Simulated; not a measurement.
One crystal and one scan (scan of one atom of the cell) at two levels, PBE (plane waves to 420 eV, PAW, scalar-relativistic) and r2SCAN (plane waves to 500 eV, PAW, scalar-relativistic), each from its own relaxed cell and on its own mesh. The cell shown is that of PBE.

FeCo (CsCl type)

```xyz
2
Lattice="2.8451 0.0000 0.0000 0.0000 2.8451 0.0000 0.0000 0.0000 2.8451" Properties=species:S:1:pos:R:3 pbc="T T T"
Fe     0.0000     0.0000     0.0000
Co     1.4225     1.4225     1.4225
```

In each cell atom 1 (Fe, nearest neighbour Co at 2.464 Å; its periodic images, 2.8 Å or more away, move with it) moves by s·(0.000, 0.000, 1.000) (along Cartesian z), the rest being held.

E stands for the smeared free energy. FeCo was relaxed with its symmetry unable to fall. Relaxed FeCo ends ferromagnetic. The magnetic order is the one the run started from; other orders were not tried. (PBE) Relaxed FeCo ends ferromagnetic. (r2SCAN) On this mesh the relaxed cell isn't quite at rest: it carries a pressure of 0.1 GPa (compression positive) at the zero of the scan. (r2SCAN) Relaxed FeCo ends ferromagnetic. With partly filled bands, energies and forces of such displacements shift with the k mesh and the smearing. Both scans cover s from -0.490 to 0.490 Å.

ΔE (meV/cell), each from the undisplaced structure of its own level:

| s (Å) | PBE | r2SCAN |
|---|---|---|
| -0.490 | 818 | 955 |
| -0.392 | 522 | 625 |
| -0.294 | 291 | 356 |
| -0.196 | 126 | 159 |
| -0.098 | 31 | withheld |
| 0.000 | 0 | 0 |
| 0.098 | 31 | withheld |
| 0.196 | 126 | 159 |
| 0.294 | 291 | 356 |
| 0.392 | 522 | 625 |
| 0.490 | 818 | 955 |

Problem. Estimate the r2SCAN value at 0.098 from the PBE value there and the ratio of the two levels in the two nearest given rows on that side of the minimum.

Solution. At 0.196 and 0.294 the ratio r2SCAN/PBE averages 1.243, which gives 1.243 × 31 = 39 meV/cell. The calculation gives 40 meV/cell, +29.0 % against PBE.

(For displaced atoms, the force is minus the slope of the energy, and its curvature is a force constant, which sets phonon frequencies.)
